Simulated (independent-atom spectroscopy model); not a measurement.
Data sheet for KTb₃F₁₀ from an independent-atom model

Density 6.046 g/cm³ (from a DFT-relaxed cell); formula mass 706 g/mol; mass fractions K 5.5 %, Tb 67.5 %, F 26.9 %.

**Electron backscattering and penetration.** Simulated by single-scattering Monte Carlo in a thick homogeneous target (6000 tracks per energy, so values carry statistical noise): Dirac partial-wave elastic cross sections of free atoms and continuous slowing down by the Joy-Luo formula, without straggling or secondary electrons. Tracks are followed down to 3 % of the beam energy or 100 eV, whichever is larger.

Beam tilt 45° from the normal.

| beam (keV) | backscatter coefficient | mean exit energy / beam energy | depth holding 99 % of tracks (nm) | median deposition depth (nm) | radius holding 90 % of exits (nm) |
| --- | --- | --- | --- | --- | --- |
| 2 | 0.40 | 0.70 | 44 | 11 | 25 |
| 15 | 0.45 | 0.75 | 920 | 250 | 540 |
| 50 | 0.47 | 0.77 | 6600 | 1900 | 3900 |

**Microprobe k-ratios.** Simulated microprobe data: single-scattering Monte Carlo (8000 tracks, Dirac elastic cross sections, Joy-Luo stopping), k-ratios against notional pure-element standards, absorption on the way out, no fluorescence or Coster-Kronig feeding. H to Be give no line. Absorption of lines under 1 keV comes from tables that are poor there, so their k-ratios are uncertain by tens of per cent; lines near an edge of the matrix are ill-defined too.

Beam 25 keV at normal incidence, take-off angle 40°.

| line | mass share (%) | k-ratio | k / mass fraction | escaping fraction | mean depth (nm) |
| --- | --- | --- | --- | --- | --- |
| K Kα | 5.5 | 0.0443 | 0.80 | 0.64 | 660 |
| Tb Lα | 67.5 | 0.620 | 0.92 | 0.91 | 590 |
| F Kα | 26.9 | 0.116 | 0.43 | 0.18 | 740 |

Run times: of two timed runs behind this (inputs of 28 atoms), the shorter needed 0.98 s of wall time and the longer 1.6 s, on one thread of Intel Xeon at 2.6 GHz (Ice Lake). The hosts were shared with other jobs.
